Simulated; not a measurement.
In PBEsol in a plane-wave PAW code, AlGa3As4 in the tetragonal phase (P-4m2; Pearson symbol tP8) relaxes to a = 4.008 Å, c = 11.311 Å. Ga on 2e has 4 nearest neighbours from 2.45 Å (tetrahedral); As on 2g has 4 nearest neighbours from 2.45 Å (tetrahedral); Ga on 1b has 4 nearest neighbours from 2.45 Å (tetrahedral); As on 2g has 4 nearest neighbours from 2.45 Å (tetrahedral). Against the elements it lies at -0.34 eV/atom, with no fitted shifts.

The Kohn–Sham gap is 0.74 eV (direct). The valence maximum lies at Γ and the conduction minimum at Γ. Gap from PBEsol with spin–orbit coupling: 0.63 eV. The electron mass is 0.046, 0.046, 0.050 mₑ (principal values).

The bulk modulus is 69.9 GPa. The relaxed-ion elastic constants in GPa are C11 = 134, C12 = 25.6, C13 = 50.6, C33 = 109, C44 = 53.8, C66 = 29.4. The elastic constants imply a Debye temperature near 343 K. Perturbation theory gives ε∞ = 12.7 (xx = yy), 12.6 (zz). Letting the ions move raises it to ε0 = 14.7 (xx = yy), 14.6 (zz). Born charges are Ga +2.06 to +2.17, As -2.21 to -2.03, Al +2.08 e. Without the LO–TO term the highest mode at Γ lies at 376 cm⁻¹.

The start of the workflow was typed in or built on a structure type; neither database checked (COD, Materials Project) lists it. Whether it is the stable phase at ambient conditions was not checked. The PBEsol relaxation kept the symmetry of its start; its stability against distortions is not shown here. The references are the lowest solids computed at this level, not always the standard phases. Spin–orbit coupling is left out wherever it is not named.

Potentials: the earlier of the program's two PAW sets. The files were generated under PBE; for other functionals the program regenerates the frozen cores, and for LDA and PBEsol the local potential too.
